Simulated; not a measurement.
Input file for the program:

Input:
```yaml
crystal:
  lattice:
    - [-2.7308332284, 4.1500632609, 3.1063115648]
    - [2.7308332284, -4.1500632609, 3.1063115648]
    - [2.7308332284, 4.1500632609, -3.1063115648]
  atoms:
    - { symbol: Zr, position: [0.25, 0.25, 0.0] }
    - { symbol: Zr, position: [0.75, 0.75, 0.0] }
    - { symbol: Zr, position: [0.3225248341, 0.0817347657, 0.4042595997] }
    - { symbol: Zr, position: [0.6774751659, 0.9182652343, 0.5957404003] }
    - { symbol: Zr, position: [0.1774751659, 0.5817347657, 0.7592099316] }
    - { symbol: Zr, position: [0.8225248341, 0.4182652343, 0.2407900684] }
kpoints:
  mp_grid: { grid: [10, 10, 10] }
  band_path:
    path:
      - [[0.0, 0.0, 0.0], [0.5, -0.5, 0.5], [0.358248262, -0.358248262, 0.641751738]]  # Γ-X-F_0
      - [[-0.358248262, 0.358248262, 0.358248262], [0.0, 0.0, 0.0], [0.3900620898, 0.3900620898, -0.3900620898]]  # Σ_0-Γ-Λ_0
      - [[0.6099379102, -0.3900620898, 0.3900620898], [0.5, -0.5, 0.5]]  # G_0-X
      - [[0.0, 0.0, 0.0], [0.0, 0.5, 0.0], [0.25, 0.25, 0.25], [0.5, 0.0, 0.0], [0.0, 0.0, 0.0], [0.0, 0.0, 0.5], [0.25, 0.25, 0.25]]  # Γ-R-W-S-Γ-T-W
    npoints: 10
hamiltonian:
  xc: r2scan
  pseudopotentials: { kind: paw }
scf:
  n_extra_bands: 12
  convergence: { dr2_threshold: 0.0000000001 }
  occupations: { method: gaussian, width: 0.1 }
checkpoint: { write: metal.run }
output:
  forces: true
  stress: true
  eigenvalues: true
  cutoff_correction: 700 eV
  dos:
    e_range: [-15.0, 12.0]
    de: 0.05
    nscf_kmesh: { grid: [15, 15, 15] }
    projected: { site_lists: { cell: [Zr] } }
```

Output (shortened):

```
Pseudopotential: Zr, paw, valence charge 12
Functional definition: r2SCAN
Crystal: 6 atoms, lattice volume = 140.817 Å³
Basis set: ecut = 500 eV, 3565 PW (Γ), exchange–correlation on 180×180×180 points (64 copies of the dense FFT grid, shifted against one another)
Bands: 48, of which v1, the nominal top of the filled ones, is band 36 counted from 1 (35 counted from 0)
Symmetry: 8 space group operations
Space group: Ibam (ITA 72), of the structure as read, at distance tolerance 5.2e-5 Å
k-points: 171 of 1000
SCF iter   1: F=—  HF=-25169.914854 eV  |F-HF|=—  |Δ(HF+E_count)|=         —  Δρ=8.11e-3  dr2=8.75e-2  dr2_τ=2.87e-2  ethr=1.77e-3  ⟨swp⟩=5.0  Hψ=31717  notcnv=0
preconditioner: auto → Kerker (q_TF=auto, 2.440 Å⁻¹)
SCF iter   2: F=—  HF=-25170.105262 eV  |F-HF|=—  |Δ(HF+E_count)|=   1.90e-1  Δρ=5.50e-3  dr2=3.79e-2  dr2_τ=1.55e-3  ethr=1.22e-4  ⟨swp⟩=2.0  Hψ=17084  notcnv=0  defer=644
SCF iter   3: F=—  HF=-25170.110363 eV  |F-HF|=—  |Δ(HF+E_count)|=   5.10e-3  Δρ=1.32e-3  dr2=5.95e-3  dr2_τ=9.89e-4  ethr=5.27e-5  ⟨swp⟩=2.0  Hψ=13470  notcnv=0  defer=644
SCF iter   4: F=—  HF=-25170.110479 eV  |F-HF|=—  |Δ(HF+E_count)|=   1.15e-4  Δρ=4.45e-4  dr2=2.12e-4  dr2_τ=5.82e-5  ethr=8.27e-6  ⟨swp⟩=2.0  Hψ=9468  notcnv=0  defer=644
SCF iter   5: F=—  HF=-25170.110546 eV  |F-HF|=—  |Δ(HF+E_count)|=   6.75e-5  Δρ=1.54e-4  dr2=3.13e-5  dr2_τ=1.05e-6  ethr=2.94e-7  ⟨swp⟩=2.0  Hψ=11144  notcnv=0  defer=644
SCF iter   6: F=—  HF=-25170.110561 eV  |F-HF|=—  |Δ(HF+E_count)|=   1.45e-5  Δρ=2.80e-5  dr2=9.70e-7  dr2_τ=9.03e-8  ethr=4.35e-8  ⟨swp⟩=2.2  Hψ=12367  notcnv=0  defer=644
SCF iter   7: F=—  HF=-25170.110496 eV  |F-HF|=—  |Δ(HF+E_count)|=   6.45e-5  Δρ=6.37e-6  dr2=4.83e-8  dr2_τ=3.83e-9  ethr=1.35e-9  ⟨swp⟩=2.1  Hψ=13507  notcnv=0  defer=644
SCF iter   8: F=—  HF=-25170.110496 eV  |F-HF|=—  |Δ(HF+E_count)|=   3.11e-8  Δρ=2.00e-6  dr2=4.60e-9  dr2_τ=2.26e-10  ethr=6.70e-11  ⟨swp⟩=2.5  Hψ=13661  notcnv=0  defer=644
SCF iter  10: F=-25170.110496 eV  HF=-25170.110496 eV  |F-HF|=3.64e-12  |Δ(HF+E_count)|=  4.73e-11  Δρ=5.50e-8  dr2=3.86e-12  dr2_τ=2.80e-13  ethr=1.00e-12  ⟨swp⟩=9.0  Hψ=31913  notcnv=0
SCF 1 converged in 10 iterations: F = -25170.110496 eV  dr2 = 3.86e-12
NSCF: frozen V_eff on 114 k-points
NSCF: frozen V_eff on 512 k-points
WARN: pass on a band path, mesh or list of k-points …
SCF converged after 10 iterations
Free energy (F): -25170.110496 eV
Harris-Foulkes:  -25170.110496 eV  (|F-HF|=3.64e-12)
Internal energy: -25170.080157 eV  (E = F + TS)
E sigma→0 (E₀):  -25170.095326 eV
Entropy (-TS):   -0.030340 eV (-5.057 meV/atom)
Estimated correction to a cutoff of 700 eV: -0.016875 eV
Fermi energy:    13.699504 eV
--- Per-component energies (eV) ---
  E_band       = -652.685610
  E_kinetic    = 1990.765104
  E_local      = -3834.861565  (includes V_loc(G=0)·N_el)
  E_nonlocal   = 480.658541
  E_hartree    = 1192.585428
  E_xc         = -931.111058
  E_vxc        = -1262.087918  (∫ρ·V_xc dr)
  E_paw        = -17826.532450  (= ΣΔE_a)
  E_vpaw       = -486.798779  (= ΣTr[D̂ρ^β])
  E_aug_tail   = 0.000059  (compensation charges beyond the density's cutoff)
  E_vtau       = 74.468080  (kinetic-family band-sum trace: ∫τ·v_τ [+ j·A + Jᵃ·Aᵃ] dr)
  E_ewald      = -6240.595767
  E_core_change = -0.988450  (= ΣΔE_core)
  E_smearing   = -0.030340  (= −TS)
  E_closure    =  0.000000  (closes the sum)
  Σ components = -25170.110496   (vs F -25170.110496, Δ=0.00e0)
  [band-id]    e_kinetic+e_local+e_nonlocal+2·e_hartree+e_vxc+e_vpaw+e_augmentation_tail+e_vtau = -652.685621   (vs E_band -652.685610, Δ=-1.14e-5)
--- Forces (eV/Å), atoms counted from 1 ---
  atom   1  Zr     0.00000000     0.00000000     0.00000000
  atom   2  Zr     0.00000000     0.00000000     0.00000000
  atom   3  Zr    -0.00000143     0.00005948     0.00000000
  atom   4  Zr     0.00000143    -0.00005948     0.00000000
  atom   5  Zr    -0.00000143    -0.00005948     0.00000000
  atom   6  Zr     0.00000143     0.00005948     0.00000000
  max |Σ_I F_I| component: 0.00e0 eV/Å
--- Stress (GPa, compression-positive) ---
       -0.002888       0.000000       0.000000
        0.000000      -0.003940       0.000000
        0.000000       0.000000      -0.000701
  P = ⅓ Tr σ = -0.0025 GPa (-0.025 kbar)
--- Band table (eV; the first three rows and the last of 171) ---
  k-point 0: bands = ["-36.7263", "-36.5855", "-36.5181", "-36.5179", "-36.4894", "-36.4678", "-14.5663", "-14.5141", "-14.4105", "-14.3496", "-14.2386", "-14.1860", "-14.1038", "-14.0705", "-13.9849", "-13.8055", "-13.7368", "-13.7208", "-13.6285", …
  k-point 1: bands = ["-36.7209", "-36.5853", "-36.5224", "-36.5190", "-36.4898", "-36.4678", "-14.5759", "-14.5121", "-14.4013", "-14.3269", "-14.2752", "-14.1325", "-14.1018", "-14.0678", "-13.9495", "-13.8025", "-13.8009", "-13.7019", "-13.6336", …
  k-point 2: bands = ["-36.7053", "-36.5844", "-36.5351", "-36.5240", "-36.4892", "-36.4679", "-14.5811", "-14.5110", "-14.3790", "-14.3497", "-14.2081", "-14.1407", "-14.0542", "-14.0143", "-13.8972", "-13.8813", "-13.7941", "-13.7115", "-13.6498", …
  k-point 170: bands = ["-36.6355", "-36.6239", "-36.5586", "-36.5411", "-36.4801", "-36.4682", "-14.5335", "-14.3377", "-14.2961", "-14.2582", "-14.1839", "-14.1659", "-14.0858", "-14.0524", "-13.9359", "-13.8442", "-13.8085", "-13.7269", "-13.7014", …
```

Cost: very roughly 6 core-minutes on shared cores.

The first step of the workflow began from a Materials Project structure, measured or hypothetical; the Crystallography Open Database copy checked does not list it. It is not the phase usual at ambient conditions (space group No. 194). The r²SCAN relaxation kept the symmetry of its start; its stability against distortions is not shown here. No spin polarisation was allowed. Scalar-relativistic: spin–orbit coupling is off unless named, which matters more the heavier the elements.

Potentials: the later of the program's two PAW sets.

The program is a plane-wave DFT code.
